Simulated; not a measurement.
**GaP: computed property card**

GaP:
```cif
data_Ga4P4
_chemical_formula_sum 'Ga4 P4'
_space_group_name_H-M_alt 'Fm-3m'
_space_group_IT_number 225
_space_group_name_Hall '-F 4 2 3'
_cell_length_a 5.11886
_cell_length_b 5.11886
_cell_length_c 5.11886
_cell_angle_alpha 90.000
_cell_angle_beta 90.000
_cell_angle_gamma 90.000
loop_
_atom_site_label
_atom_site_type_symbol
_atom_site_symmetry_multiplicity
_atom_site_Wyckoff_symbol
_atom_site_fract_x
_atom_site_fract_y
_atom_site_fract_z
_atom_site_occupancy
Ga1 Ga 4 a 0.00000 0.00000 0.00000 1
P1 P 4 b 0.50000 0.50000 0.50000 1
```
(The calculation used a cell of 2 atoms; values per cell refer to that cell.)

Space group Fm-3m (No. 225), rock salt; conventional cell a = b = c = 5.119 Å, α = β = γ = 90.00°.

Method: r²SCAN (plane waves, PAW). Geometry: relaxed at this level of theory. Other levels are named where they apply.

### Cell and energy

```json
{
  "volume_per_atom": "16.77 Å³",
  "density": "4.99 g/cm³",
  "Formation energy from the elements (no fitted shifts)": "-0.031 eV/atom"
}
```

### Electronic structure

```json
{
 "electronic_character": "metallic (no gap)",
 "Density of states at the Fermi level": "0.55 states/eV per atom (mean over ±0.08 eV)",
 "Gap with spin–orbit coupling": "none (metallic)"
}
```

### Mechanics

```json
{
 "Bulk modulus (Birch–Murnaghan fit)": "98.8 GPa",
 "Pressure derivative B′": "4.5",
 "Elastic constants (relaxed ions, GPa)": "C11 = 179, C12 = 58.2, C44 = 31.3",
 "mechanical_stability": "stable (all eigenvalues of C positive)",
 "hill_bulk_and_shear_moduli": "98.5 and 40.9 GPa",
 "Young's modulus": "108 GPa",
 "Poisson's ratio": "0.32",
 "debye_temperature_from_the_elastic_constants": "373 K"
}
```

### Charges

```json
{
 "bader_charges": "Ga +0.85, P -0.85 e"
}
```

The start of the workflow was typed in or built on a structure type; neither database checked (COD, Materials Project) lists it. It is not the phase usual at ambient conditions (space group No. 216). Symmetry was held in the r²SCAN relaxation; its stability against distortions is not shown here. As this level gives no gap, shear constants depend on the k-mesh and smearing (Fermi–Dirac, 0.1 eV here). The references are the lowest solids computed at this level, not always the standard phases. Scalar-relativistic: spin–orbit coupling is off unless named, which matters more the heavier the elements.

Potentials: the earlier of the program's two PAW sets. The files were generated under PBE; for other functionals the program regenerates the frozen cores, and for LDA and PBEsol the local potential too.
